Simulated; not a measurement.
Problem. BaAg2SnSe4 in space group I222 (No. 23; Ba on 2a, Ag on 4j, Sn on 2c, Se on 8k) is relaxed with PBE (plane waves, PAW). What lattice parameters of the conventional cell result?

Solution. a = 7.152 Å, b = 7.703 Å, c = 8.548 Å.

Problem. Give the free coordinates with the occupied sites.

Solution. In one choice of origin and axes:

```csv
atom,site,symmetry,x,y,z
Ba,2a,222,0.0000,0.0000,0.0000
Ag,4j,..2,0.0000,0.5000,0.1780
Sn,2c,222,0.0000,0.0000,0.5000
Se,8k,1,0.2068,0.1921,0.3244
```

Problem. Is it a metal or does it have a gap at this level?

Solution. A gap of 0.18 eV, indirect.

The first step of the workflow began from a Materials Project structure, measured or hypothetical; the Crystallography Open Database files this formula in space group No. 23, but the cells were not matched. Its standing as an ambient phase is unchecked. Symmetry was held in the PBE relaxation; whether a distortion lowers the energy is not shown. The run is not spin-polarised. Spin–orbit coupling is left out wherever it is not named.

Potentials: the later of the program's two PAW sets.
